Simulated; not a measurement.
## Phonon spectrum of Ti₂O₃

Theory: DFT PBE, scalar-relativistic, plane waves, PAW. Settings: 420 eV plane-wave cutoff, Γ-centred 12×12×6 mesh, Gaussian smearing of 0.10 eV. No spin polarisation. Phonons by linear response, acoustic sum rule imposed.

Equilibrium structure at this level:
```yaml
crystal:
  lattice:
    - [2.89394, 0.00000, 0.00000]
    - [0.00000, 2.89394, 0.00000]
    - [0.00000, 0.00000, 5.56867]
  atoms:
    - { symbol: Ti, position: [0.50000, 0.00000, 0.25250] }
    - { symbol: Ti, position: [0.00000, 0.50000, 0.74750] }
    - { symbol: O, position: [0.00000, 0.00000, 0.00000] }
    - { symbol: O, position: [0.50000, 0.00000, 0.63810] }
    - { symbol: O, position: [0.00000, 0.50000, 0.36190] }
```

The cell was found from a structure generator's guess, not taken from experiment. In a metal, frequencies and elastic constants depend on the k mesh and the smearing, soft modes and shear constants most. The q mesh is coarse, so values between its points are rough.

Force constants from linear response on a 4×4×1 q mesh.

Path: Γ–X–M–Γ–Z–R–A–Z | X–R | M–A. Only the points of the 4×4×1 mesh were computed; the rest is interpolation, which is rough on so few points. On the mesh no mode is imaginary. Distance along the path (Å⁻¹), then the branches (cm⁻¹, negative for imaginary):
```
0.000  0 0 0 202 202 321 373 373 434 462 462 521 521 547 650
0.271  71 71 130 206 218 313 375 381 418 458 477 516 519 547 653
0.543  135 138 216 226 258 313 378 379 419 449 493 506 510 547 659
0.814  184 186 221 255 303 348 366 379 436 439 495 501 502 549 662
1.086  198 210 216 271 328 336 377 378 435 445 491 500 502 552 664
1.357  202 212 223 272 327 335 382 397 430 443 490 492 524 551 660
1.628  212 217 238 290 316 341 386 414 424 439 499 502 548 550 649
1.900  224 236 240 283 315 357 386 394 436 436 511 528 549 560 634
2.171  240 240 241 258 323 367 384 390 435 435 518 549 549 554 627
2.555  216 230 239 289 311 350 378 400 429 446 505 526 535 567 637
2.939  180 192 215 285 289 330 341 407 413 468 496 509 512 560 647
3.323  97 116 168 201 242 309 366 393 406 474 475 511 518 548 652
3.706  0 0 0 202 202 321 373 373 434 462 462 521 521 547 650
3.847  39 39 62 198 198 316 370 370 436 466 466 520 520 540 654
3.989  76 76 122 188 188 300 364 364 444 475 475 515 515 522 662
4.130  110 110 170 170 174 274 359 359 454 486 486 504 508 508 669
4.271  132 132 153 153 204 254 357 357 460 493 494 494 502 502 672
4.542  139 146 166 175 228 266 358 368 440 478 486 502 509 520 670
4.813  143 174 194 209 284 307 362 396 409 463 465 503 527 542 662
5.085  145 201 216 244 335 337 370 386 426 436 461 506 543 556 649
5.356  146 216 220 265 330 348 378 387 421 438 467 508 554 559 640
5.628  155 213 230 273 327 349 375 405 426 437 469 504 554 562 640
5.899  178 220 237 301 322 349 362 431 434 444 480 495 553 565 640
6.170  205 233 237 287 326 358 362 424 447 456 497 503 549 556 642
6.442  230 230 241 258 328 367 369 428 448 448 512 518 543 543 644
6.825  197 214 249 295 328 347 361 414 442 471 485 504 536 567 642
7.209  161 183 218 278 312 322 366 398 417 462 493 496 517 561 650
7.593  142 148 174 203 247 278 361 378 426 470 493 500 507 531 667
7.977  132 132 153 153 204 254 357 357 460 493 494 494 502 502 672
8.047  196 211 216 271 328 338 376 378 435 444 490 500 504 552 663
8.188  180 213 216 269 329 352 367 378 431 441 485 503 521 553 658
8.329  161 216 217 267 330 356 371 378 425 439 476 506 542 554 649
8.471  148 216 220 265 330 349 378 385 422 438 468 508 554 557 641
8.541  240 240 241 258 323 367 384 390 435 435 518 549 549 554 627
8.682  238 238 241 258 323 367 379 398 437 437 518 548 548 548 630
8.823  235 235 241 258 325 367 374 410 442 442 518 533 546 546 636
8.964  231 231 241 258 327 367 370 423 446 446 518 518 544 544 642
9.105  230 230 241 258 328 367 369 428 448 448 512 518 543 543 644
```

The PBE phonon run behind this took 15 min on 3 threads of Arm Neoverse V1, with a peak memory of 2 GiB. Command: `dft run input.yaml --threads 3 --pin off --max-ram 7680MiB --backend cpu --events-out ev --progress --plain --runs-dir out`. The host was shared, and the program was a development build.
